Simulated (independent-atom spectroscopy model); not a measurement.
Electron backscattering and penetration of Mo

Material: Mo, density 10.22 g/cm³ (nominal value). Simulated by single-scattering Monte Carlo in a thick homogeneous target (6000 tracks per energy, so values carry statistical noise): Dirac partial-wave elastic cross sections of free atoms and continuous slowing down by the Joy-Luo formula, without straggling or secondary electrons. Tracks are followed down to 3 % of the beam energy or 100 eV, whichever is larger.

Input settings:

```yaml
task: "sem"
elements: ["Mo"]
counts: [1]
density: 10.22   # g/cm^3
beam_energy: [3, 7, 20]   # keV
tilt: 0   # deg
```

Beam tilt 0° from the normal.

```
beam (keV)  backscatter coefficient  mean exit energy / beam energy  depth holding 99 % of tracks (nm)  median deposition depth (nm)  radius holding 90 % of exits (nm)
         3                     0.37                            0.71                                 50                            15                                 24
         7                     0.37                            0.73                                170                            51                                 88
        20                     0.38                            0.72                                910                           270                                500
```

Run: 1.1 s of CPU time on 1 thread of Intel(R) Xeon(R) Processor @ 2.60GHz (shared host), peak memory 0.87 GiB.
